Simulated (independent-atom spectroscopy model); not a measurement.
k-ratios are calculated against notional pure-element standards by Monte Carlo with 8000 tracks; absorption is included, secondary fluorescence is not, and H to Be give no line.

**Question.** At 20 keV and take-off angle 52.5° a compound of density 4.99 g/cm³ gives the k-ratios Cs Lα 0.326, Yb Lα 0.422, S Kα 0.129. It holds only these elements. What is its simplest formula?

**Answer.** The composition follows by iterating the matrix correction: CsYbS₂, with mass fractions Cs 35.9 %, Yb 46.8 %, S 17.3 %. The matrix corrections, mass fraction over k-ratio, are Cs 1.10, Yb 1.11, S 1.34; the escaping fractions of the generated X-rays are Cs 0.85, Yb 0.94, S 0.55.

Run: 0.90 s of CPU time on 1 thread of Intel(R) Xeon(R) Processor @ 2.60GHz (shared host), peak memory 0.87 GiB. The time includes the standards where they had not yet been cached.
